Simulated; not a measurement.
A relaxed cell of HC2 is given with its symmetry left out. The cell was found from a structure generator's guess, not taken from experiment.

Computed with an electronic-structure code, DFT PBE+D3(BJ), scalar-relativistic, plane waves, PAW. Cutoff 420 eV, Γ-centred mesh, Gaussian smearing, no spin polarisation.

```xyz
3
Lattice="5.9642 0.0000 0.0000 0.0000 5.9642 0.0000 0.0000 0.0000 1.2693" Properties=species:S:1:pos:R:3 pbc="T T T"
H     0.0000    0.0000    0.6347
C     2.9821    0.0000    0.0000
C     0.0000    2.9821    0.0000
```

The zero of energy is the elements' standard structures at the same level (H₂ as a molecule); no fitted shifts are applied.

(1) Find its symmetry and describe it.

(2) What is its formation energy per atom?

(3) Is it a metal?

Results:

(1) P4/mmm (No. 123). Conventional cell: a = 5.964 Å, c = 1.269 Å. 

(2) +0.92 eV/atom. A positive value: parting into the elements would lower its energy.

(3) Yes, bands cross the Fermi level on the 8×8×36 mesh.

The last run used an 8×8×36 mesh (in the run's order of axes) for its 3-atom cell and Gaussian smearing of 0.10 eV. An odd number of electrons in the primitive cell allows no gap without spin; a larger cell or a magnetic state could open one. With hydrogen, zero-point motion can shift formation energies by some tens of meV/atom. A structure relaxed within its symmetry needn't be a true minimum. Another cell of HC2 relaxed alike, in P6/mmm, lies 170 meV/atom lower, so this cell isn't the stable form at this level.

Wall times with 3 to 6 atoms in the input, where recorded: PBE+D3(BJ) single point (3 runs), 4.9 to 28 s each; PBE+D3(BJ) cell relaxation (4 runs), 36 s to 6.7 min each. They ran on one thread of Intel Xeon at 2.5 GHz (Skylake/Cascade Lake). Each time covers all that its run computed. The hosts were shared, so the times are rough. The program was a development build.
